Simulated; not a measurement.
Rh, first-principles data

Rh:
```cif
data_Rh
_chemical_formula_sum 'Rh1'
_space_group_name_H-M_alt 'P 1'
_space_group_IT_number 1
_cell_length_a 2.62299
_cell_length_b 2.62299
_cell_length_c 2.62299
_cell_angle_alpha 109.471
_cell_angle_beta 109.471
_cell_angle_gamma 109.471
loop_
_space_group_symop_operation_xyz
  'x, y, z'
loop_
_atom_site_label
_atom_site_type_symbol
_atom_site_fract_x
_atom_site_fract_y
_atom_site_fract_z
_atom_site_occupancy
Rh1 Rh 0.00000 0.00000 0.00000 1
```

Space group Im-3m (No. 229), bcc (W type); conventional cell a = b = c = 3.029 Å, α = β = γ = 90.00°.

Method: DFT-PBEsol with PAW potentials. Structure relaxed to zero pressure with the same functional. Other levels are named where they apply.

### Cell and energy

```
Property              Result
---------------  -----------
Volume per atom     13.89 Å³
Density          12.30 g/cm³
```

### Electronic structure

```
Quantity                                                                   Result
------------------------------------  -------------------------------------------
Electronic character                                            metallic (no gap)
Density of states at the Fermi level  2.9 states/eV per atom (mean over ±0.08 eV)
Gap with spin–orbit coupling                                      none (metallic)
```

### Mechanics

```
Property                                                                Value
-------------------------------------  --------------------------------------
Bulk modulus (Birch–Murnaghan fit)                                    269 GPa
Pressure derivative B′                                                    5.1
Elastic constants (relaxed ions, GPa)        C11 = 64.1, C12 = 372, C44 = 164
Mechanical stability                   unstable (C has a negative eigenvalue)
```

The start of the workflow was typed in or built on a structure type; the Crystallography Open Database copy checked does not list it. It is not the phase usual at ambient conditions (space group No. 225). The PBEsol relaxation kept the symmetry of its start. No spin polarisation was allowed. As this level gives no gap, shear constants depend on the k-mesh and smearing (Fermi–Dirac, 0.1 eV here). On the denser mesh and wider smearing of the elastic run this cell carries a stress of 0.5 GPa. Spin–orbit coupling is left out wherever it is not named.

Potentials: the earlier of the program's two PAW sets. The files were generated under PBE; for other functionals the program regenerates the frozen cores, and for LDA and PBEsol the local potential too.
